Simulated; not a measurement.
# Structures of SbP: which is lowest?

Plane-wave DFT with scalar-relativistic PAW potentials, cutoff 500 eV, Γ-centred meshes chosen by cell and gap, Gaussian smearing with energies taken to zero width. Every cell was relaxed (cell and atoms) in a run of its own, within the symmetry of its start. Functional: r2SCAN.

Relaxed structures (starts from databases or built by putting these elements on another compound's sites):
A. R3m, 4 atoms in the computed cell, a = 3.833 Å, c = 24.602 Å; sites (symmetry × multiplicity) Sb 3m × 3 + 3m × 3, P 3m × 3 + 3m × 3; start: built
B. P4/mmm, 2 atoms in the computed cell, a = 3.452 Å, c = 3.435 Å; sites (symmetry × multiplicity) Sb 4/mmm × 1, P 4/mmm × 1; start: built
C. Fm-3m, 2 atoms in the computed cell, a = 5.601 Å; sites (symmetry × multiplicity) Sb m-3m × 4, P m-3m × 4; start: built
D. F-43m, 2 atoms in the computed cell, a = 6.275 Å; sites (symmetry × multiplicity) Sb -43m × 4, P -43m × 4; start: built

Question: Rank them by energy. Could pressure change the order?

Answer:
| structure | group | E − E(lowest) (meV/atom) | V (Å³/atom) | gap on mesh (eV) |
| --- | --- | --- | --- | --- |
| A | R3m | 0.0 | 26.08 | 0.00 |
| C | Fm-3m | 49 | 21.96 | 0.00 |
| D | F-43m | 428 | 30.88 | 0.00 |
| B | P4/mmm | 506 | 20.46 | 0.00 |

A is lowest, 49 meV/atom under C. C is denser by 4.11 Å³/atom, so pressure favours it: ΔE/ΔV, with ΔE in eV and 1 eV/Å³ = 160.2 GPa, gives about 1.9 GPa for equal enthalpy if both cells were rigid, a rough figure since the two compress differently. Without a dispersion term the weakly bound lowest cell is too large, so ΔV and this pressure are artefacts in part: a slight pressure closes the gap between layers first. Other structures may lie lower than all of these, and vibrations aren't counted.

Spin-orbit coupling is left out, which matters for the bands of heavy elements.

Timing: 4 timed runs behind this (r2SCAN cell relaxation; inputs of 2 to 4 atoms) needed 38 s to 5.1 min of wall time each, on one thread of AMD EPYC 9B45 (Zen 5), where recorded. Launch command of the longest: `dft run input.yaml --threads 1 --pin off --max-ram 2560MiB --backend cpu --events-out ev --progress --plain --runs-dir out`. Some hosts were shared, and the program was a development build.
